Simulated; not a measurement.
## BaPtSb-type AcCuGe

The computed numbers are results of PBEsol, scalar-relativistic (no spin polarisation) in a plane-wave PAW code at 600 eV, Γ-centred 8×8×8 mesh, 0.05 eV Gaussian smearing. The datasets are the program's generated set soft_2.

```
Ac Cu Ge
1.0
     4.27282    0.00000    0.00000
    -2.13641    3.70037    0.00000
     0.00000    0.00000    4.36943
Ac Cu Ge
1 1 1
Direct
  0.00000 0.00000 0.00000
  0.66667 0.33333 0.50000
  0.33333 0.66667 0.50000
```

This is a trial structure made by placing the elements on a prototype's sites, so it needn't be the stable form.

Cell and atoms are those of this level's equilibrium.

The cell has space group P-6m2 (read at 0.01 Å). In it the stress is -0.06, -0.06, -0.02, 0.00, 0.00, 0.00 GPa and the largest force component 0.000 eV/Å. Each change below starts from this cell, without further relaxation. Stress is in GPa, positive in compression, in the order xx, yy, zz, yz, xz, xy; energies are counted from the cell above and are free energies with the smearing's entropy, which match forces and stress in a metal.

Task: What happens when atom 1 (Ac) is moved by 0.12 Å along y?

Result: The energy changes by 21.0 meV per cell, and the force on it along the shift is -0.355 eV/Å (−F/u = 2.96 eV/Å²). Stress: -0.36, 0.40, 0.41, 0.00, 0.00, 0.00.
```tsv
atom	Fx (eV/Å)	Fy	Fz
Ac1	0.000	-0.355	0.000
Cu2	0.000	0.100	0.000
Ge3	0.000	0.255	0.000
```
In a harmonic crystal the energy would rise by −½F·u = ½ × 2.96 × 0.12² eV = 21.3 meV, which matches.

Task: What stress follows from an engineering strain of -1 % in yy, atoms carried along?

Result: 0.51, 1.43, 0.48, 0.00, 0.00, 0.00 GPa; the energy changes by 2.9 meV per cell.
```tsv
atom	Fx (eV/Å)	Fy	Fz
Ac1	0.000	-0.017	0.000
Cu2	0.000	0.036	0.000
Ge3	0.000	-0.020	0.000
```
The change of the stress over the strain gives a clamped-atom stiffness of about 148 GPa for this component, a secant value that lies under the elastic constant in tension and over it in compression, by several per cent for each per cent of strain.
In a harmonic crystal the energy would rise by V(½Cε² − σ₀ε), with σ₀ the stress of the unstrained cell, = 2.9 meV, which matches.

For elements this heavy, spin–orbit coupling would shift levels and gaps; it isn't included here.

Cost: 3 timed runs behind this (PBEsol single point; inputs of 3 atoms) took 16 to 35 s of wall time each, on 4 threads (processor not recorded). The program was a development build.
